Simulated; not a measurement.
## Self-aligned silicide contacts on shallow junctions

A metal film that reacts with Si consumes substrate; on a shallow junction the depth consumed per thickness of contact matters as much as the driving force.

The reference row is NiSi. 8 nm of metal is deposited and fully reacted. All products have no gap at this level.

**Data**

Methods, by column: volume per atom: r²SCAN, relaxed cell; metal volume, Si volume: r²SCAN, the element in its room-temperature structure; ΔH_f: r²SCAN, 0 K, against the elements in the same set-up, no fitted corrections.

Model: Si consumed = metal thickness × y × V(Si)/V(metal); product = metal thickness × (1 + y) × V/V(metal); ratio = consumed/product; volume change = product/(metal + consumed) − 1.

```tsv
crystal	Si atoms per metal atom	V (Å³/atom)	V of the metal (Å³/atom)	V of Si (Å³/atom)	ΔH_f (eV/atom)	Si consumed (nm)	product thickness (nm)	consumed per nm of product	volume change (%)
YSi2 (P6/mmm, hP3)	2.000	19.13	33.49	20.17	−0.564	9.64	13.71	0.70	−22
Ni2Si (Pnma)	0.500	10.66	10.52	20.17	−0.530	7.67	12.16	0.63	−22
VSi2 (P6₄22, hP9)	2.000	12.49	13.26	20.17	−0.464	24.34	22.61	1.08	−30
NiSi (Pnma), reference	1.000	11.90	10.52	20.17	−0.477	15.34	18.10	0.85	−22
Hf3Si2 (P4/mbm, tP10)	0.667	17.95	22.35	20.17	−0.843	4.82	10.71	0.45	−16
WSi2 (I4/mmm)	2.000	13.41	15.90	20.17	−0.314	20.30	20.24	1.00	−28
MoSi2 (I4/mmm)	2.000	13.36	15.63	20.17	−0.472	20.65	20.51	1.01	−28
ZrSi2 (Cmcm, oS12)	2.000	16.75	23.51	20.17	−0.663	13.73	17.10	0.80	−21
Ni3Si (Cu3Au type)	0.333	10.39	10.52	20.17	−0.437	5.11	10.53	0.49	−20
Mo3Si (Pm-3n)	0.333	14.55	15.63	20.17	−0.334	3.44	9.93	0.35	−13
```

Model phases, started by placing the elements on a structure type or from a typed cell, with no claim that they are known: ZrSi2 (Cmcm, oS12). Runs started from generated or typed cells of the structure named: Ni2Si; NiSi; WSi2; MoSi2. Not checked to be the ambient phase: YSi2 (P6/mmm, hP3); VSi2 (P6₄22, hP9). No claim is made that these are known or stable phases: Hf3Si2 (P4/mbm, tP10). Over 15 meV/atom above the lowest phase of their formula at hand: YSi2 (P6/mmm, hP3) (17 meV/atom, r²SCAN). Run without spin polarisation: Ni2Si, VSi2 (P6₄22, hP9), NiSi, Ni3Si. Spin–orbit coupling is left out unless named. No other phase of the formula is at hand at the same level beside Hf3Si2 (P4/mbm, tP10). ΔH_f counts from the lowest computed solid of each element: Hf (P6_3/mmc), Mo (Im-3m), Ni (Fm-3m, ferromagnetic), Si (Fd-3m), V (Im-3m), W (Im-3m), Y (P6_3/mmc), Zr (P6_3/mmc).

**Worked example**

The steps for Ni2Si:

1. Si consumed: 8 × 0.500 × 20.17/10.52 = 7.67 nm
2. product thickness: 8 × (1 + 0.500) × 10.66/10.52 = 12.16 nm
3. Si consumed per nm of product: 7.67/12.16 = 0.63
4. volume change: 100 × (12.16/(8 + 7.67) − 1) = −22 %

**Result**

By Si consumed per nm of product (lowest first): Mo3Si (0.35 ± 0.011), Hf3Si2 (P4/mbm, tP10) (0.45 ± 0.014), Ni3Si (0.49 ± 0.015), Ni2Si (0.63 ± 0.020), YSi2 (P6/mmm, hP3) (0.70 ± 0.022), ZrSi2 (Cmcm, oS12) (0.80 ± 0.025), NiSi (0.85 ± 0.027), WSi2 (1.00 ± 0.032) ≈ MoSi2 (1.01 ± 0.032), VSi2 (P6₄22, hP9) (1.08 ± 0.034). The ± follows from allowances picked for this note (volume per atom 1 %, metal volume 1 %, 3 % for the model), carried to first order and added in quadrature; ≈ joins neighbours closer than their two ± added in quadrature. 6 of the 9 others clearly beat the reference on this figure.

Pareto front for low Si consumed per nm of product and low ΔH_f: Mo3Si (0.35, −0.334); Hf3Si2 (P4/mbm, tP10) (0.45, −0.843). The reference is off the front.

Si consumed per nm of product rises with y in these rows (rank correlation 0.81 over 10 rows). The usual reason: si-rich phases draw more of their volume from the substrate.

**Caveats**

Which phase forms first is kinetic; barrier heights, resistivities and agglomeration are not treated. Phases over 50 meV/atom above the lowest one at hand were not drawn (by r²SCAN where it compared them, else by the largest value; a layered or molecular lowest phase counts only with a dispersion term); other phases could lie lower still. Values belong to the structures named, which need not be the stable ones; other polymorphs differ. Rows were sampled with a lean to familiar crystals, related or not, whatever their agreement with measurement; tables with many equal figures were not kept. Limits of the draw: ΔH_f under −0.03 eV/atom; for ΔH_f, runs without a dispersion term, no Mn, and elements whose lowest cell is their usual one. As a rule kept out of such tables: 4f compounds, open-shell compounds run without a Hubbard term, cells found unstable in the tests at hand, cells close to a higher symmetry, and runs set to a pressure or over 12 % in volume from the crystal's fullest run.
